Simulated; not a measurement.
Input:

Input:
```yaml
crystal:
  lattice:
    - [-2.80955, 2.80955, 5.513]
    - [2.80955, -2.80955, 5.513]
    - [2.80955, 2.80955, -5.513]
  atoms:
    - { symbol: Cu, position: [0.0, 0.0, 0.0] }
    - { symbol: Cu, position: [0.75, 0.25, 0.5] }
    - { symbol: Ga, position: [0.5, 0.5, 0.0] }
    - { symbol: Ga, position: [0.25, 0.75, 0.5] }
    - { symbol: Se, position: [0.375, 0.37562, 0.50062] }
    - { symbol: Se, position: [0.62438, 0.125, 0.99938] }
    - { symbol: Se, position: [0.875, 0.87438, 0.49938] }
    - { symbol: Se, position: [0.12562, 0.625, 0.00062] }
kpoints:
  mp_grid: { grid: [6, 6, 6] }
basis: { xc_grid: 2 }
hamiltonian:
  xc: lda
  pseudopotentials: { kind: paw }
scf:
  occupations: { method: gaussian, width: 0.05 }
relax:
  f_tol: 0.02
  max_steps: 150
  cell: {}
output: { eigenvalues: true }
```

Output (shortened):

```
Pseudopotential: Cu, paw, valence charge 19
Pseudopotential: Ga, paw, valence charge 13
Pseudopotential: Se, paw, valence charge 16
Functional definition: SPW92
Crystal: 8 atoms, lattice volume = 174.069 Å³
Basis set: ecut = 420 eV, 3451 PW (Γ), exchange–correlation on 96×96×96 points (8 copies of the dense FFT grid, shifted against one another)
Bands: 77, of which v1, the nominal top of the filled ones, is band 64 counted from 1 (63 counted from 0)
Symmetry: 8 space group operations
Space group: I-42d (ITA 122), of the structure as read, at distance tolerance 5.6e-5 Å
k-points: 30 of 216 (time reversal used)
SCF 1 converged in 9 iterations: F = -42061.942919 eV  dr2 = 2.95e-8
relax step   1: F+E_penalty+E_count = -42061.94291866 eV  Δ(F+E_penalty+E_count) = +0.000e0 eV  max|allowed force component| = 4.469e-1 eV/Å  Δτ_max = 0.0000 Å  P = -2.976 GPa  Ω = 174.069 Å³  (9 SCF iters, dr2 threshold 1.00e-7 eV, accepted)
Crystal: 8 atoms, lattice volume = 168.396 Å³
Basis set: ecut = 420 eV, 3323 PW (Γ), exchange–correlation on 96×96×96 points (8 copies of the dense FFT grid, shifted against one another)
SCF 2 converged in 8 iterations: F = -42062.058064 eV  dr2 = 3.62e-8
relax step   2: F+E_penalty+E_count = -42062.05806438 eV  Δ(F+E_penalty+E_count) = -1.151e-1 eV  max|allowed force component| = 1.917e-1 eV/Å  Δτ_max = 0.0331 Å  P = -0.901 GPa  Ω = 168.396 Å³  energy of the carried Pulay correction = +1.496e-3 eV  (8 SCF …
Crystal: 8 atoms, lattice volume = 165.806 Å³
Basis set: ecut = 420 eV, 3227 PW (Γ), exchange–correlation on 96×96×96 points (8 copies of the dense FFT grid, shifted against one another)
SCF 3 converged in 7 iterations: F = -42062.073674 eV  dr2 = 7.97e-7
relax step   3: F+E_penalty+E_count = -42062.07367414 eV  Δ(F+E_penalty+E_count) = -1.561e-2 eV  max|allowed force component| = 5.416e-3 eV/Å  Δτ_max = 0.0219 Å  P = +0.218 GPa  Ω = 165.806 Å³  energy of the carried Pulay correction = +2.195e-3 eV  (7 SCF …
Crystal: 8 atoms, lattice volume = 166.235 Å³
Basis set: ecut = 420 eV, 3243 PW (Γ), exchange–correlation on 96×96×96 points (8 copies of the dense FFT grid, shifted against one another)
SCF 4 converged in 6 iterations: F = -42062.073924 eV  dr2 = 1.45e-8
relax step   4: F+E_penalty+E_count = -42062.07392400 eV  Δ(F+E_penalty+E_count) = -2.499e-4 eV  max|allowed force component| = 3.502e-3 eV/Å  Δτ_max = 0.0009 Å  P = +0.018 GPa  Ω = 166.235 Å³  energy of the carried Pulay correction = +2.078e-3 eV  (6 SCF …
Crystal: 8 atoms, lattice volume = 166.235 Å³
Basis set: ecut = 420 eV, 3243 PW (Γ), exchange–correlation on 90×90×90 points (8 copies of the dense FFT grid, shifted against one another)
SCF 5 converged in 7 iterations: F = -42062.071848 eV  dr2 = 6.47e-11
relax step   5: F+E_penalty+E_count = -42062.07184807 eV  Δ(F+E_penalty+E_count) = +2.076e-3 eV  max|allowed force component| = 3.663e-3 eV/Å  Δτ_max = 0.0000 Å  P = +0.019 GPa  Ω = 166.235 Å³  stress off target by 3.37e-2 GPa  SCF on the basis re-selected at …
SCF converged after 7 iterations
Free energy (F): -42062.071848 eV
Harris-Foulkes:  -42062.071848 eV  (|F-HF|=7.28e-12)
Internal energy: -42062.071835 eV  (E = F + TS)
E sigma→0 (E₀):  -42062.071841 eV
Entropy (-TS):   -0.000013 eV (-0.002 meV/atom)
Fermi energy:    9.271536 eV
--- Per-component energies (eV) ---
  E_band       = -2595.949238
  E_kinetic    = 1315.033987
  E_local      = -24664.249915  (includes V_loc(G=0)·N_el)
  E_nonlocal   = -697.597966
  E_hartree    = 11548.786747
  E_xc         = -730.636147
  E_vxc        = -743.006248  (∫ρ·V_xc dr)
  E_paw        = -14334.426788  (= ΣΔE_a)
  E_vpaw       = -903.700773  (= ΣTr[D̂ρ^β])
  E_aug_tail   = -0.002108  (compensation charges beyond the density's cutoff)
  E_ewald      = -14512.205372
  E_core_change = 13.225729  (= ΣΔE_core)
  E_smearing   = -0.000013  (= −TS)
  E_closure    =  0.000000  (closes the sum)
  Σ components = -42062.071848   (vs F -42062.071848, Δ=0.00e0)
--- Forces (eV/Å), atoms counted from 1 ---
  atom   1  Cu     0.00000000     0.00000000     0.00000000
  atom   2  Cu     0.00000000     0.00000000     0.00000000
  atom   3  Ga     0.00000000     0.00000000     0.00000000
  atom   4  Ga     0.00000000     0.00000000     0.00000000
  atom   5  Se    -0.00366328     0.00000000     0.00000000
  atom   6  Se     0.00000000     0.00366328     0.00000000
  atom   7  Se     0.00366328     0.00000000     0.00000000
  atom   8  Se     0.00000000    -0.00366328     0.00000000
  max |Σ_I F_I| component: 4.25e-17 eV/Å
--- Stress (GPa, compression-positive) ---
        0.011541       0.000000       0.000000
        0.000000       0.011541       0.000000
        0.000000       0.000000       0.033734
  P = ⅓ Tr σ = 0.0189 GPa (0.189 kbar)
--- Band table (eV; the first three rows and the last of 30) ---
  k-point 0: bands = ["-102.0561", "-102.0561", "-59.9120", "-59.9119", "-59.8882", "-59.8882", "-59.8881", "-59.8881", "-39.1132", "-39.1131", "-39.1131", "-39.1131", "-39.1119", "-39.1117", "-39.1114", "-39.1114", "-39.0562", "-39.0560", "-39.0559", …
  k-point 1: bands = ["-102.0561", "-102.0561", "-59.9120", "-59.9119", "-59.8882", "-59.8882", "-59.8881", "-59.8881", "-39.1132", "-39.1131", "-39.1131", "-39.1131", "-39.1118", "-39.1117", "-39.1114", "-39.1114", "-39.0562", "-39.0560", "-39.0560", …
  k-point 2: bands = ["-102.0561", "-102.0561", "-59.9120", "-59.9119", "-59.8882", "-59.8882", "-59.8881", "-59.8881", "-39.1132", "-39.1132", "-39.1131", "-39.1131", "-39.1117", "-39.1116", "-39.1115", "-39.1115", "-39.0561", "-39.0560", "-39.0560", …
  k-point 29: bands = ["-102.0561", "-102.0561", "-59.9119", "-59.9119", "-59.8882", "-59.8882", "-59.8881", "-59.8881", "-39.1131", "-39.1131", "-39.1131", "-39.1131", "-39.1118", "-39.1118", "-39.1114", "-39.1114", "-39.0561", "-39.0561", "-39.0559", …
--- Relaxed structure (4 steps of the walk, 4 accepted, 1 SCFs on fresh bases) ---
  F+E_penalty+E_count = -42062.07184807 eV   max|allowed force component| = 3.663e-3 eV/Å   (the final SCF, on the basis selected at the relaxed cell)
  cell:  # Å, volume = 166.2350 Å³
    - [-2.7543127012775477, 2.7543127012775477, 5.478175437758175]
    - [2.7543127012775477, -2.7543127012775477, 5.478175437758175]
    - [2.7543127012775477, 2.7543127012775477, -5.478175437758175]
  atoms:
    - { symbol: Cu, position: [0.0, 0.0, -1.5677141626674674e-19] }
    - { symbol: Cu, position: [0.7500000000000001, 0.24999999999999994, 0.5000000000000001] }
    - { symbol: Ga, position: [0.49999999999999994, 0.49999999999999994, -1.5677141626674645e-19] }
    - { symbol: Ga, position: [0.24999999999999994, 0.7500000000000001, 0.5000000000000001] }
    - { symbol: Se, position: [0.375, 0.3659929397897706, 0.49099293978977054] }
    - { symbol: Se, position: [0.6340070602102293, 0.12499999999999997, 1.0090070602102292] }
    - { symbol: Se, position: [0.875, 0.8840070602102296, 0.5090070602102295] }
    - { symbol: Se, position: [0.11599293978977065, 0.625, -0.0090070602102294] }
```

Cost: roughly 3 core-minutes on shared cores.

Symmetry was held in the LDA relaxation. The run is not spin-polarised. Spin–orbit coupling is left out wherever it is not named.

Potentials: the later of the program's two PAW sets.

The program is a plane-wave DFT code.
